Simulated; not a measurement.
hypothetical GaN (space group Pm-3n)

```xyz
12
Lattice="5.5714 0.0000 0.0000 0.0000 5.5714 0.0000 0.0000 0.0000 5.5714" Properties=species:S:1:pos:R:3 pbc="T T T"
Ga     1.3928     0.0000     2.7857
Ga     4.1785     0.0000     2.7857
Ga     2.7857     4.1785     0.0000
Ga     2.7857     1.3928     0.0000
Ga     0.0000     2.7857     4.1785
Ga     0.0000     2.7857     1.3928
N      1.3928     2.7857     0.0000
N      4.1785     2.7857     0.0000
N      0.0000     4.1785     2.7857
N      0.0000     1.3928     2.7857
N      2.7857     0.0000     4.1785
N      2.7857     0.0000     1.3928
```

The slice is a {100} plane (indices of the conventional cell) through the point (0.750, 0.500, 0.000) (fractional), spanned by u = [100] and v = [010] in vectors of this cell: u (5.57 Å) and v (5.57 Å, at 90° to u). It covers one period; positions are fractions (u, v).

These are PBE (plane waves to 420 eV, PAW, scalar-relativistic) values and carry that method's errors. k mesh 5×5×5. Inside the PAW spheres the values are not all-electron values, and peaks at nuclei hang on which shells count as valence. GaN was placed on the given prototype; in this space group it isn't among the measured cells at hand, so it is a hypothetical phase, unless it forms under other conditions; the measured ambient cells at hand have space group No. 186 or 216. GaN was relaxed with its symmetry unable to fall.

Task: What is the ELF at the density minimum of the shortest Ga–N line in this plane (1.97 Å)?

Result: 0.38.

Task: The ELF has a maximum in the middle third of the Ga–N line. Where, and how high?

Result: 0.85, 1.3 Å from Ga.

Task: What is the valence density on the shortest Ga–N line in this plane (1.97 Å), at its minimum between the atoms?

Result: 0.69 e/Å³.

Task: Sketch the valence electron density on this plane as a map.

Result: 
```
|###**++===++**#####**+++=+++**##|
|###**++===++**#####**+++++++**##|
|****++=====++********+++++++****|
|**+++=======+++*****++*****++***|
|++++====-====++++++++**###**++++|
|++====-----====+++++**#%%%#**+++|
|====---------=====++*#%@@@%#*++=|
|==----:::::----===++*#%@@@%#*++=|
|=---:::::::::---===+*#%@@@%#*+==|
|---:::::.:::::---==++*#%%%#*++==|
|--:::.......:::---==+**###**+==-|
|-:::.........:::--==+++***+++==-|
|-::...     ...::---==+++++++==--|
|:::...     ...:::--====+++====--|
|:::...     ...:::--===========--|
|::...       ...::---=========---|
|:::...     ...:::--===========--|
|:::...     ...:::--====+++====--|
|-::...     ...::---==+++++++==--|
|-:::.........:::--==+++***+++==-|
|--:::.......:::---==+**###**+==-|
|---:::::.:::::---==++*#%%%#*++==|
|=---:::::::::---===+*#%@@@%#*+==|
|==----:::::----===++*#%@@@%#*++=|
|====---------=====++*#%@@@%#*++=|
|++====-----====+++++**#%%%#**+++|
|++++====-====++++++++**###**++++|
|**+++=======+++*****++*****++***|
|****++=====++********+++++++****|
|###**++===++**#####**+++++++**##|
|###**++===++**#####**+++=+++**##|
|###**+++=+++**#####**+++=+++**##|
```
Scale: ten equal steps from -2.85 (start of ' ') to 1.72 (end of '@'), in the order ' .:-=+*#%@'. Values: log₁₀ of the valence density in e/Å³. The map has 32 points along u (one character each, u = 0 at the left) and 32 along v (v = 0 in the bottom row). The scale is logarithmic, as a density can span decades between atoms and voids.
